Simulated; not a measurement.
# Stress against strain in TiO$_{2}$

```yaml
crystal:
  lattice:
    - [4.59400, 0.00000, 0.00000]
    - [0.00000, 4.59400, 0.00000]
    - [0.00000, 0.00000, 2.95900]
  atoms:
    - { symbol: Ti, position: [0.00000, 0.00000, 0.00000] }
    - { symbol: Ti, position: [0.50000, 0.50000, 0.50000] }
    - { symbol: O, position: [0.30600, 0.30600, 0.00000] }
    - { symbol: O, position: [0.19400, 0.80600, 0.50000] }
    - { symbol: O, position: [0.69400, 0.69400, 0.00000] }
    - { symbol: O, position: [0.80600, 0.19400, 0.50000] }
```

Atom numbers follow the list: Ti1, Ti2, O3, O4, O5, O6.

The geometry is COD entry 9007432, unchecked; take it as a test cell.

These are results of DFT, LDA, all-electron LAPW, scalar-relativistic, not measurements.

Numerical set-up: a Γ-centred 7×7×10 k mesh, Fermi–Dirac smearing of 0.05 eV, basis error target 0.5 meV/atom, no spin polarisation.

The strain is applied along the Cartesian axes of the cell as listed (the other components stay zero). Fractional coordinates are held (clamped ions).

σ is the change of stress from the unstrained cell, whose pressure is -7.70 GPa (positive in compression); in σ tension is positive, so slopes are stress–strain coefficients at that pressure.

Only quantities that a quadratic follows smoothly over the whole series are listed; rougher ones are left out.

```
εxx = εyy  σzz (GPa)  σxx (GPa)
  -0.0300     -11.38     -15.93
  -0.0200      -7.18     -10.10
  -0.0100      -3.40      -4.81
   0.0000       0.00       0.00
   0.0200       5.76       8.31
   0.0300       8.17      11.89
```

Problem. Fit the series and read off the stiffness at zero strain.

Solution. Least-squares fits y = p0 + p1 x + p2 x² to the rows give σzz (GPa): p1 = 325, p2 = -1800; σxx (GPa): p1 = 463, p2 = -2300. So C13 + C23 = 325 GPa and C11 + C12 = 463 GPa, for these axes.

Problem. One run, at εxx = εyy = 0.0100, is withheld. Predict its row.

Solution. The fits give 3.08, 4.42; the run gave 3.05, 4.36.

Run times: 7 timed runs behind this (inputs of 6 atoms) needed 35 s to 1.8 min of wall time each (median 65 s), on 2 threads of Arm Neoverse V1 or Intel Xeon 6975P-C (Granite Rapids). Launch command: `dft run input.yaml --threads 2 --pin off --max-ram 8192MiB --backend cpu --events-out ev --progress --plain --runs-dir out`. The hosts were shared with other jobs. The program was a development build.
